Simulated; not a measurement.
An input:

Input:
```yaml
crystal:
  lattice:
    - [3.1975112311, 0.0, 0.0]
    - [-1.5987556156, 2.7691259551, 0.0]
    - [0.0, 0.0, 5.236785]
  atoms:
    - { symbol: Ga, position: [0.6666666667, 0.3333333333, 0.0] }
    - { symbol: Ga, position: [0.3333333333, 0.6666666667, 0.5] }
    - { symbol: N, position: [0.6666666667, 0.3333333333, 0.6252] }
    - { symbol: N, position: [0.3333333333, 0.6666666667, 0.1252] }
kpoints:
  mp_grid: { grid: [9, 9, 5] }
hamiltonian:
  xc: r2scan
  pseudopotentials: { kind: paw }
scf:
  occupations: { method: gaussian, width: 0.05 }
relax:
  f_tol: 0.02
  max_steps: 150
  cell: {}
output: { eigenvalues: true }
```

Task: How many symmetry operations and irreducible k-points will the run report?

Result: 12 operations, 36 of 405 k-points.

Task: With a cutoff of 500 eV, how many plane waves at Γ?

Result: 1165.

It took about 60 core-seconds (a rough figure) on shared server cores.

Space group P6_3mc (wurtzite). The cell was relaxed with r²SCAN under the symmetry of its start.

Potentials: the later of the program's two PAW sets.

The program is a plane-wave DFT code.
